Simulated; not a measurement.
**B2As3: a first pass over candidate cells**

These are results of an electronic-structure code, DFT PBE, scalar-relativistic, plane waves, PAW, not measurements. Each cell gets a short relaxation within its symmetry: 420 eV, a coarse mesh through Γ, smearing of 0.2 eV, at most 16 steps to 0.08 eV/Å and 0.8 GPa. No spin polarisation. Energies are free energies per atom, good to about 0.1 eV/atom between metallic cells, end volumes are rough, and groups of ends are read at 0.1 Å.

The candidates are structure types from databases with the species swapped, cells proposed by chemical analogy and random cells on Wyckoff sites, with guessed sizes.

```csv
#,made from,sites,V start (Å³/atom)
1,Ce2O3 cell (P321),B 2d; As 3e,15.5
2,random sites (Pm-3m),"B 1b, 1a; As 3d",18.4
3,proposed by analogy (Cc),"B 4a, 4a; As 4a, 4a, 4a",16.6
4,P2Rh3 cell (P-4m2),"B 2g; As 1a, 2g",15.0
5,Eu3Ag2 cell (P4/mbm),"B 4g; As 4h, 2a",21.3
6,random sites (P2/m),"B 1d, 1c; As 2l, 1b",16.8
7,random sites (R-3m),B 6c; As 9d,18.5
8,Ni3Se2 cell (R32),B 6c; As 9e,15.3
9,proposed by analogy (P-3m1),"B 2d, 2c; As 2d, 2c, 2d",16.6
10,B2Pt3 cell (Cm),"B 2a, 2a; As 2a, 2a, 2a",17.5
11,random sites (P6/mmm),B 2d; As 3f,17.4
12,random sites (R-3m),"B 6c; As 3a, 6c",18.4
13,random sites (P4_2/mnm),"B 4d; As 4g, 2b",16.6
14,random sites (P-3m1),"B 2d; As 2c, 1b",20.3
15,random sites (Pn-3m),B 4c; As 6d,20.1
16,proposed by analogy (R-3m),"B 6c, 6c; As 6c, 6c, 6c",16.6
17,random sites (I4/mmm),"B 4c; As 4d, 2a",16.6
18,random sites (I-4m2),"B 4e; As 4f, 2b",21.1
19,proposed by analogy (Cmc2_1),"B 8b; As 4a, 8b",16.6
20,Sn3Pt2 cell (P6_3/mmc),"B 4f; As 2b, 4f",15.8
21,proposed by analogy (R-3m),"B 6c; As 6c, 3a",16.6
22,K2Au3 cell (Immm),"B 4j; As 2a, 4h",17.7
23,random sites (Immm),"B 4f; As 4g, 2c",16.8
24,random sites (P4_2/nnm),"B 4g; As 4e, 2a",18.7
25,random sites (Cmmm),"B 4f; As 4k, 2a",17.0
```

Q: What does the screen give?

A: The lowest end has space group P-3m1 (No. 164) and 15.7 Å³/atom; only candidate 9 reaches it. The lowest start before relaxing, candidate 16, ends close behind. 4 other ends lie within 0.1 eV/atom of it, so the top isn't resolved yet.

```
 #  E start (eV/atom)  E end (eV/atom)  end group  V end (Å³/atom)       finished  same end as
 9               0.04             0.00      P-3m1             15.7            yes            -
16               0.03             0.01       R-3m             16.0            yes            -
10               0.62             0.02         Cm             15.9  stopped early            -
19               0.59             0.03     Cmc2_1             15.8            yes            -
 3               0.06             0.05         Cc             15.9            yes            -
 8               0.81             0.11        R32             17.2            yes            -
21               0.59             0.22       R-3m             14.7            yes            -
13               1.16             0.30   P4_2/mnm             15.2            yes            -
20               0.83             0.31   P6_3/mmc             15.5            yes            -
14               1.28             0.32      P-3m1             16.5            yes            -
 5               1.52             0.37     P4/mbm             16.0            yes            -
 6               1.15             0.39       Cmmm             15.2            yes            -
23               3.23             0.43       Immm             19.1            yes            -
25               1.57             0.45       Cmmm             16.6  stopped early            -
24               1.34             0.46   P4_2/nnm             17.5            yes            -
18               0.97             0.58     I4/mmm             15.6            yes            -
 4               0.71             0.61      P-4m2             14.2            yes            -
11               1.98             0.72     P6/mmm             18.4            yes            -
 1               7.08             0.78       P321             14.8  stopped early            -
22               1.73             0.83       Immm             17.5  stopped early            -
17               3.43             0.83     I4/mmm             16.0  stopped early            -
 7               1.86             0.85       R-3m             17.6  stopped early            -
15               0.99             0.88      Pn-3m             16.7            yes            -
12               2.93             0.92       R-3m             19.4            yes            -
 2               1.16             1.09      Pm-3m             15.8            yes            -
```

Energies count from the lowest end; groups are read at 0.1 Å. Cells stopped early, at the step cap or the time limit, are upper bounds. Ends are matched loosely, so a merged end can be a slightly distorted copy, and ends listed apart can be strained forms of one structure.

No dispersion correction is applied, so the spacing and binding between layers, chains or molecules are poorly described (P-3m1, R-3m), and this can change margins and order among such cells. The runs shown took about 26 CPU minutes on Arm Neoverse V2, a shared host. Some candidate types were left out of the draw beforehand, so a known form may be missing.
